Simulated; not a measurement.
An input:

Input:
```yaml
crystal:
  lattice:
    - [-5.82906305, 5.82906305, 7.4227112517]
    - [5.82906305, -5.82906305, 7.4227112517]
    - [5.82906305, 5.82906305, -7.4227112517]
  atoms:
    - { symbol: Y, position: [0.1463424581, 0.6463424581, 0.5] }
    - { symbol: Y, position: [0.8536575419, 0.3536575419, 0.5] }
    - { symbol: Y, position: [0.6463424581, 0.1463424581, 0.5] }
    - { symbol: Y, position: [0.3536575419, 0.8536575419, 0.5] }
    - { symbol: Y, position: [0.6684953954, 0.1684953954, 0.8369907909] }
    - { symbol: Y, position: [0.3315046046, 0.8315046046, 0.1630092091] }
    - { symbol: Y, position: [0.1684953954, 0.3315046046, 0.5] }
    - { symbol: Y, position: [0.8315046046, 0.6684953954, 0.5] }
    - { symbol: Y, position: [0.066221323, 0.9314535636, 0.2705065448] }
    - { symbol: Y, position: [0.933778677, 0.0685464364, 0.7294934552] }
    - { symbol: Y, position: [0.9314535636, 0.6609470188, 0.8652322405] }
    - { symbol: Y, position: [0.0685464364, 0.3390529812, 0.1347677595] }
    - { symbol: Y, position: [0.6609470188, 0.7957147782, 0.7294934552] }
    - { symbol: Y, position: [0.3390529812, 0.2042852218, 0.2705065448] }
    - { symbol: Y, position: [0.7957147782, 0.066221323, 0.1347677595] }
    - { symbol: Y, position: [0.2042852218, 0.933778677, 0.8652322405] }
    - { symbol: Y, position: [0.433778677, 0.7042852218, 0.8652322405] }
    - { symbol: Y, position: [0.566221323, 0.2957147782, 0.1347677595] }
    - { symbol: Y, position: [0.5685464364, 0.433778677, 0.7294934552] }
    - { symbol: Y, position: [0.4314535636, 0.566221323, 0.2705065448] }
    - { symbol: Y, position: [0.8390529812, 0.5685464364, 0.1347677595] }
    - { symbol: Y, position: [0.1609470188, 0.4314535636, 0.8652322405] }
    - { symbol: Y, position: [0.7042852218, 0.8390529812, 0.2705065448] }
    - { symbol: Y, position: [0.2957147782, 0.1609470188, 0.7294934552] }
    - { symbol: Ga, position: [0.75, 0.75, 0.0] }
    - { symbol: Ga, position: [0.25, 0.25, 0.0] }
    - { symbol: Ga, position: [0.0, 0.0, 0.0] }
    - { symbol: Ga, position: [0.5, 0.5, 0.0] }
    - { symbol: Ga, position: [0.117879791, 0.617879791, 0.7357595821] }
    - { symbol: Ga, position: [0.882120209, 0.382120209, 0.2642404179] }
    - { symbol: Ga, position: [0.617879791, 0.882120209, 0.5] }
    - { symbol: Ga, position: [0.382120209, 0.117879791, 0.5] }
    - { symbol: Ga, position: [0.8788022497, 0.3788022497, 0.8563915952] }
    - { symbol: Ga, position: [0.1211977503, 0.6211977503, 0.1436084048] }
    - { symbol: Ga, position: [0.3788022497, 0.5224106545, 0.5] }
    - { symbol: Ga, position: [0.6211977503, 0.4775893455, 0.5] }
    - { symbol: Ga, position: [0.5224106545, 0.0224106545, 0.1436084048] }
    - { symbol: Ga, position: [0.4775893455, 0.9775893455, 0.8563915952] }
    - { symbol: Ga, position: [0.0224106545, 0.8788022497, 0.5] }
    - { symbol: Ga, position: [0.9775893455, 0.1211977503, 0.5] }
kpoints:
  mp_grid: { grid: [5, 5, 5] }
hamiltonian:
  xc: r2scan
  pseudopotentials: { kind: paw }
scf:
  occupations: { method: gaussian, width: 0.1 }
relax:
  f_tol: 0.01
  max_steps: 60
  cell: { stress_tol: 0.008 }
output: { eigenvalues: true }
```

### Question
How many symmetry operations and irreducible k-points will the run report?

### Answer
16 operations, 18 of 125 k-points.

### Question
With a cutoff of 500 eV, how many plane waves at Γ?

### Answer
25679.

It took very roughly 60 core-minutes on shared server cores.

Space group I4/mcm. The first step of the workflow began from a Materials Project structure, measured or hypothetical; the Crystallography Open Database copy checked does not list it. Its standing as an ambient phase is unchecked. The r²SCAN relaxation kept the symmetry of its start; its stability against distortions is not shown here. The run is not spin-polarised.

Potentials: the later of the program's two PAW sets.

The program is a plane-wave DFT code.
